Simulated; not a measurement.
Na3GeBH2: a first pass over candidate cells

Computed with DFT PBE, scalar-relativistic, plane waves, PAW. Each cell gets a short relaxation within its symmetry: 420 eV, a coarse mesh through Γ, smearing of 0.15 eV, at most 16 steps to 0.08 eV/Å and 0.8 GPa. No spin polarisation. Energies are free energies per atom, good to about 0.1 eV/atom between metallic cells, end volumes are rough, and groups of ends are read at 0.1 Å.

The candidates are structure types from databases with the species swapped and random cells on Wyckoff sites, with guessed sizes.

```
 #               made from                                 sites  V start (Å³/atom)
 1    In2CuTe3Br cell (P1)  Na 1a, 1a, 1a; Ge 1a; B 1a; H 1a, 1a               17.6
 2   random sites (P4/mmm)          Na 2h, 1a; Ge 1b; B 1c; H 2f               15.9
 3   K2PdBr3Cl cell (Amm2)          Na 2a, 4d; Ge 2a; B 2a; H 4e               16.5
 4    random sites (P-3m1)              Na 3f; Ge 1b; B 1a; H 2d               15.2
 5   random sites (P4/mmm)          Na 2f, 1a; Ge 1d; B 1b; H 2h               14.8
 6      random sites (R32)              Na 9d; Ge 3a; B 3b; H 6c               16.6
 7     In2CuSe3I cell (Cm)  Na 2a, 2a, 2a; Ge 2a; B 2a; H 2a, 2a               16.4
 8    Sr2TaNO3 cell (Immm)          Na 4i, 2b; Ge 2d; B 2a; H 4i               13.6
 9   random sites (P6/mmm)              Na 3g; Ge 1b; B 1a; H 2e               17.6
10    LiLa2HO3 cell (Immm)          Na 2d, 4i; Ge 2b; B 2a; H 4i               12.1
11    LiLa2HO3 cell (Immm)          Na 2d, 4i; Ge 2a; B 2b; H 4i               12.1
12    random sites (P-62m)              Na 3f; Ge 1a; B 1b; H 2d               14.8
13    random sites (P-62m)              Na 3g; Ge 1b; B 1a; H 2d               18.3
14      random sites (P-1)      Na 1f, 2i; Ge 1d; B 1c; H 1h, 1b               14.7
15     random sites (P4mm)      Na 2c, 1a; Ge 1a; B 1b; H 1b, 1b               14.8
16    random sites (P-62m)              Na 3f; Ge 1b; B 1a; H 2e               15.0
17     random sites (C2/m)          Na 4f, 2a; Ge 2c; B 2d; H 4i               17.7
18      random sites (P-1)          Na 2i, 1e; Ge 1g; B 1h; H 2i               17.8
19   random sites (P6/mmm)              Na 3g; Ge 1b; B 1a; H 2c               15.7
20   InCo3SnS2 cell (R-3m)              Na 9e; Ge 3b; B 3a; H 6c               12.5
21   random sites (P6/mmm)              Na 3f; Ge 1b; B 1a; H 2c               15.0
22    random sites (P-62m)              Na 3f; Ge 1b; B 1a; H 2c               16.2
23     random sites (R-3m)              Na 9e; Ge 3a; B 3b; H 6c               15.4
24    random sites (P-6m2)              Na 3k; Ge 1a; B 1e; H 2g               18.4
25    random sites (P-6m2)      Na 1d, 2i; Ge 1b; B 1c; H 1f, 1a               18.3
26     random sites (P3m1)          Na 3d; Ge 1b; B 1b; H 1c, 1c               17.9
27      random sites (R3m)          Na 9b; Ge 3a; B 3a; H 3a, 3a               17.2
28      random sites (P-1)          Na 2i, 1e; Ge 1d; B 1h; H 2i               16.8
29    Ba2ScO3F cell (I4mm)      Na 4b, 2a; Ge 2a; B 2a; H 2a, 2a               13.3
30  Ba3ZnN2O cell (P4/mmm)          Na 2g, 1d; Ge 1c; B 1b; H 2h               15.3
31   random sites (P6/mmm)              Na 3f; Ge 1a; B 1b; H 2d               18.1
```

Problem. Which candidates end lowest after the short relaxation, and how do the others rank?

Solution. The lowest end, though stopped early, has space group Cm (No. 8) and 17.3 Å³/atom; only candidate 1 reaches it. The lowest start before relaxing, candidate 18, ends 0.34 eV/atom higher, so unrelaxed energies would have misled.

| # | E start (eV/atom) | E end (eV/atom) | end group | V end (Å³/atom) | finished | same end as |
| --- | --- | --- | --- | --- | --- | --- |
| 1 | 1.45 | 0.00 | Cm | 17.3 | stopped early | - |
| 22 | 0.71 | 0.21 | P-62m | 21.9 | yes | - |
| 4 | 0.92 | 0.23 | P-3m1 | 20.2 | yes | - |
| 21 | 1.45 | 0.24 | P6/mmm | 22.1 | yes | - |
| 12 | 0.94 | 0.24 | P6/mmm | 19.3 | yes | - |
| 31 | 0.88 | 0.24 | P6/mmm | 19.2 | yes | 12 |
| 19 | 0.95 | 0.24 | P6/mmm | 19.8 | yes | 12 |
| 13 | 0.72 | 0.25 | P-62m | 22.7 | yes | - |
| 17 | 1.01 | 0.30 | C2/m | 23.0 | yes | - |
| 10 | 1.05 | 0.32 | Immm | 20.2 | yes | - |
| 18 | 0.60 | 0.34 | P-1 | 17.0 | yes | - |
| 8 | 1.10 | 0.35 | Immm | 19.6 | yes | 10 |
| 7 | 0.89 | 0.36 | Cm | 19.5 | yes | - |
| 29 | 2.84 | 0.37 | I4mm | 23.1 | stopped early | - |
| 14 | 2.34 | 0.40 | P-1 | 17.2 | stopped early | - |
| 11 | 1.71 | 0.41 | Immm | 21.9 | stopped early | - |
| 15 | 1.84 | 0.43 | P4mm | 27.0 | yes | - |
| 3 | 1.97 | 0.48 | Amm2 | 15.7 | stopped early | - |
| 27 | 1.93 | 0.51 | R3m | 25.2 | yes | - |
| 26 | 1.21 | 0.56 | P3m1 | 38.2 | yes | - |
| 28 | 1.21 | 0.58 | P-1 | 18.4 | stopped early | - |
| 2 | 1.53 | 0.61 | P4/mmm | 16.8 | yes | - |
| 30 | 0.74 | 0.67 | P4/mmm | 16.8 | yes | - |
| 23 | 0.96 | 0.73 | R-3m | 18.8 | yes | - |
| 6 | 1.90 | 0.74 | R-3m | 18.8 | yes | 23 |
| 9 | 1.43 | 0.75 | P6/mmm | 31.1 | yes | - |
| 16 | 2.15 | 0.76 | P-62m | 28.3 | yes | - |
| 5 | 0.94 | 0.87 | P4/mmm | 18.8 | yes | - |
| 24 | 1.93 | 0.96 | P-6m2 | 23.5 | yes | - |
| 25 | 1.02 | 1.01 | P-6m2 | 17.5 | yes | - |
| 20 | 1.54 | 1.11 | R-3m | 19.9 | yes | - |

Energies count from the lowest end; groups are read at 0.1 Å. Cells stopped early, at the step cap or the time limit, are upper bounds. Ends are matched loosely, so a merged end can be a slightly distorted copy, and ends listed apart can be strained forms of one structure.

With hydrogen, zero-point motion can shift such differences by 10 meV/atom or more. The runs shown took about 27 CPU minutes on Intel(R) Xeon(R) Processor @ 2.70GHz, a shared host. Some types were kept out of the candidates beforehand, so the set may lack a known form.
